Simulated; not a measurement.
The relaxed structure here is a generated cell of Pt: the first start was made by a random draw of sites in a space group, and the end was not matched to a known phase here, so it may be hypothetical. Known forms of Pt include space group No. 225.

A relaxed structure of Pt. Space group I-43m (No. 217). Method: PBE (plane waves to 420 eV, PAW, scalar-relativistic).

```cif
data_Pt4
_chemical_formula_sum 'Pt4'
_space_group_name_H-M_alt 'P 1'
_space_group_IT_number 1
_cell_length_a 4.44630
_cell_length_b 4.44630
_cell_length_c 4.44630
_cell_angle_alpha 109.471
_cell_angle_beta 109.471
_cell_angle_gamma 109.471
loop_
_space_group_symop_operation_xyz
  'x, y, z'
loop_
_atom_site_label
_atom_site_type_symbol
_atom_site_fract_x
_atom_site_fract_y
_atom_site_fract_z
_atom_site_occupancy
Pt1 Pt 0.60228 0.60228 0.60228 1
Pt2 Pt 0.00000 0.00000 0.39772 1
Pt3 Pt 0.00000 0.39772 0.00000 1
Pt4 Pt 0.39772 0.00000 0.00000 1
```

```json
{
  "volume_per_atom": "16.92 Å³",
  "density": "19.15 g/cm³",
  "band_gap": "zero (metallic)",
  "Density of states at the Fermi level": "about 1.5 states/eV/atom (0.05 eV Fermi–Dirac broadening, 13×13×13 k-mesh)",
  "shortest_distances": "Pt–Pt 2.67 Å",
  "k-mesh": "13×13×13"
}
```

No spin polarisation in the result.

The run could not lower the symmetry of its start; a shaken copy of this end point relaxes with PBE to I4/mmm (No. 139), 0.19 eV/atom lower.
